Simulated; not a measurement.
Input and command of a calculation (plane waves; scalar-relativistic PAW potentials unless the input names others):

```yaml
crystal:
  lattice:
    - [0.0, 2.8016907959, 2.8016907959]
    - [2.8016907959, 0.0, 2.8016907959]
    - [2.8016907959, 2.8016907959, 0.0]
  atoms:
    - { symbol: Ga, position: [0.0, 0.0, 0.0] }
    - { symbol: As, position: [0.75, 0.75, 0.75] }
basis:
  ecutwfc: 420
kpoints:
  mp_grid: { grid: [12, 12, 12] }
hamiltonian:
  xc: lda
  pseudopotentials: { kind: nc }
scf:
  occupations: { method: gaussian, width: 0.1 }
  max_iter: 50
output:
  forces: true
  eigenvalues: true
  stress: true
magnetization:
  spin_polarized: true
  spin_orbit: true
```

```bash
dft run input.yaml --threads 8 --pin off --max-ram 20480MiB --backend cpu --events-out ev --progress --plain --runs-dir out
```

Task: What will the program do with this input?

Result: The program refuses it, because of spin-orbit coupling on scalar files and without noncollinear: true (magnetization: not typed → {"spin_polarized": true, "spin_orbit": true}; hamiltonian.pseudopotentials: not typed → {"kind": "nc"}). Without those keys it is accepted.

Abridged log:
```
Error: 2 input errors — fix all and re-run
  1. inconsistent input (magnetization.spin_orbit, magnetization.noncollinear): true requires noncollinear: true — spin–orbit coupling acts on 2-spinor wavefunctions; set both flags
  2. inconsistent input (magnetization.spin_orbit, hamiltonian.pseudopotentials.kind): true requires a fully-relativistic hamiltonian.pseudopotentials.kind (nc_fr or paw_fr), or kind: all_electron without datasets and paw, which then solves Dirac's equation on LAPW. paw_fr resolves this project's PAW files (source: dft) by j as it reads them
```